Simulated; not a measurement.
Input file for the program:

Input:
```yaml
crystal:
  lattice:
    - [2.4664452537, 0.0, 0.0]
    - [-1.2332226269, 2.1360042468, 0.0]
    - [0.0, 0.0, 8.6629509648]
  atoms:
    - { symbol: C, position: [0.0, 0.0, 0.25] }
    - { symbol: C, position: [0.0, 0.0, 0.75] }
    - { symbol: C, position: [0.3333333333, 0.6666666667, 0.25] }
    - { symbol: C, position: [0.6666666667, 0.3333333333, 0.75] }
kpoints:
  mp_grid: { grid: [19, 19, 5] }
  band_path:
    path:
      - [[0.0, 0.0, 0.0], [0.5, 0.0, 0.0], [0.3333333333, 0.3333333333, 0.0], [0.0, 0.0, 0.0], [0.0, 0.0, 0.5], [0.5, 0.0, 0.5], [0.3333333333, 0.3333333333, 0.5], [0.0, 0.0, 0.5]]  # Γ-M-K-Γ-A-L-H-A
      - [[0.5, 0.0, 0.5], [0.5, 0.0, 0.0]]  # L-M
      - [[0.3333333333, 0.3333333333, 0.5], [0.3333333333, 0.3333333333, 0.0]]  # H-K
    npoints: 12
basis: { xc_grid: 2 }
hamiltonian:
  xc: pbe
  pseudopotentials: { kind: paw }
scf:
  n_extra_bands: 8
  convergence: { dr2_threshold: 0.0000000001 }
  occupations: { method: gaussian, width: 0.05 }
checkpoint: { write: metal.run }
output:
  forces: true
  stress: true
  eigenvalues: true
  cutoff_correction: 700 eV
  dos:
    e_range: [-15.0, 12.0]
    de: 0.05
    nscf_kmesh: { grid: [29, 29, 7] }
    projected: { site_lists: { cell: [C] } }
```

Output (shortened):

```
Pseudopotential: C, paw, valence charge 4
Functional definition: PBE
Crystal: 4 atoms, lattice volume = 45.639 Å³
Basis set: ecut = 420 eV, 839 PW (Γ), exchange–correlation on 36×36×120 points (8 copies of the dense FFT grid, shifted against one another)
Bands: 16, of which v1, the nominal top of the filled ones, is band 8 counted from 1 (7 counted from 0)
Symmetry: 24 space group operations
Space group: P63/mmc (ITA 194), of the structure as read, at distance tolerance 3.6e-5 Å
k-points: 120 of 1805
SCF iter   1: F=—  HF=-1003.778418 eV  |F-HF|=—  |Δ(HF+E_count)|=         —  Δρ=4.04e-3  dr2=8.64e-3  ethr=1.77e-3  ⟨swp⟩=6.3  Hψ=10020  notcnv=0  defer=34
preconditioner: auto → none
SCF iter   2: F=—  HF=-1003.777004 eV  |F-HF|=—  |Δ(HF+E_count)|=   1.41e-3  Δρ=1.67e-3  dr2=7.49e-4  ethr=5.40e-5  ⟨swp⟩=2.9  Hψ=4200  notcnv=0  defer=289
SCF iter   3: F=—  HF=-1003.777468 eV  |F-HF|=—  |Δ(HF+E_count)|=   4.64e-4  Δρ=4.39e-4  dr2=2.44e-5  ethr=4.68e-6  ⟨swp⟩=2.2  Hψ=2924  notcnv=0  defer=289
SCF iter   4: F=—  HF=-1003.777567 eV  |F-HF|=—  |Δ(HF+E_count)|=   9.89e-5  Δρ=1.04e-4  dr2=4.07e-6  ethr=1.53e-7  ⟨swp⟩=2.3  Hψ=2836  notcnv=0  defer=289
SCF iter   5: F=—  HF=-1003.777569 eV  |F-HF|=—  |Δ(HF+E_count)|=   2.56e-6  Δρ=2.30e-5  dr2=1.31e-7  ethr=2.54e-8  ⟨swp⟩=2.6  Hψ=2657  notcnv=0  defer=289
SCF iter   6: F=—  HF=-1003.777568 eV  |F-HF|=—  |Δ(HF+E_count)|=   1.26e-6  Δρ=2.83e-6  dr2=1.90e-9  ethr=8.17e-10  ⟨swp⟩=2.6  Hψ=2494  notcnv=0  defer=289
SCF iter   7: F=-1003.777568 eV  HF=-1003.777568 eV  |F-HF|=8.31e-11  |Δ(HF+E_count)|=   3.95e-9  Δρ=4.35e-7  dr2=2.39e-11  ethr=1.00e-12  ⟨swp⟩=9.8  Hψ=9697  notcnv=0
SCF 1 converged in 7 iterations: F = -1003.777568 eV  dr2 = 2.39e-11
NSCF: frozen V_eff on 111 k-points
NSCF: frozen V_eff on 340 k-points
SCF converged after 7 iterations
Free energy (F): -1003.777568 eV
Harris-Foulkes:  -1003.777568 eV  (|F-HF|=8.31e-11)
Internal energy: -1003.777568 eV  (E = F + TS)
E sigma→0 (E₀):  -1003.777568 eV
Estimated correction to a cutoff of 700 eV: -0.013892 eV
Fermi energy:    4.474417 eV
--- Per-component energies (eV) ---
  E_band       = -74.906206
  E_kinetic    = 363.207469
  E_local      = -927.606695  (includes V_loc(G=0)·N_el)
  E_nonlocal   = 109.138271
  E_hartree    = 322.512727
  E_xc         = -191.842416
  E_vxc        = -237.482356  (∫ρ·V_xc dr)
  E_paw        = -397.354704  (= ΣΔE_a)
  E_vpaw       = -27.188381  (= ΣTr[D̂ρ^β])
  E_aug_tail   = 0.000028  (compensation charges beyond the density's cutoff)
  E_ewald      = -281.832248
  E_smearing   =  0.000000  (= −TS)
  E_closure    = 0.000000  (closes the sum)
  Σ components = -1003.777568   (vs F -1003.777568, Δ=0.00e0)
  [band-id]    e_kinetic+e_local+e_nonlocal+2·e_hartree+e_vxc+e_vpaw+e_augmentation_tail = -74.906209   (vs E_band -74.906206, Δ=-2.99e-6)
--- Forces (eV/Å), atoms counted from 1 ---
  atom   1  C      0.00000000     0.00000000     0.00000000
  atom   2  C      0.00000000     0.00000000     0.00000000
  atom   3  C      0.00000000     0.00000000     0.00000000
  atom   4  C      0.00000000     0.00000000     0.00000000
  max |Σ_I F_I| component: 2.22e-16 eV/Å
--- Stress (GPa, compression-positive) ---
        0.004053       0.000000       0.000000
        0.000000       0.004053       0.000000
        0.000000       0.000000       0.020270
  P = ⅓ Tr σ = 0.0095 GPa (0.095 kbar)
--- Band table (eV; the first three rows and the last of 120) ---
  k-point 0: bands = ["-15.0667", "-15.0363", "-3.3627", "-2.9300", "1.4187", "1.4187", "1.4190", "1.4190", "7.5058", "10.6673", "12.7858", "12.7858", "12.7911", "12.7911", "14.5367", "15.8595"]
  k-point 1: bands = ["-15.0638", "-15.0392", "-3.3243", "-2.9747", "1.4185", "1.4185", "1.4188", "1.4188", "7.7115", "10.1437", "12.7862", "12.7862", "12.7901", "12.7901", "15.2434", "15.8604"]
  k-point 2: bands = ["-15.0562", "-15.0469", "-3.2212", "-3.0878", "1.4181", "1.4181", "1.4184", "1.4184", "8.2979", "9.1737", "12.7866", "12.7866", "12.7889", "12.7889", "15.8646", "15.8710"]
  k-point 119: bands = ["-8.5897", "-8.5858", "-7.7693", "-7.7669", "-5.9731", "-5.9720", "3.9218", "3.9723", "4.9586", "4.9937", "14.9226", "14.9489", "17.0525", "17.6334", "17.7029", "17.8356"]
```

Cost: roughly 16 core-seconds on shared cores.

Space group P6_3/mmc (graphite). The cell was relaxed with PBE under the symmetry of its start. The volume lies over 15 % above that of the usual cell of this phase: another minimum, or an error of the functional. A crystal of weakly bound layers computed without a dispersion correction: the cell and the soft elastic constants depend strongly on that.

Graphite is a semimetal, with bands that touch at K, but the 19×19×5 mesh misses the K–H line. On this mesh the bands show a gap of 0.89 eV, which is why the Fermi energy falls between levels and the smearing term is zero.

Potentials: the later of the program's two PAW sets.

The program is a plane-wave DFT code.
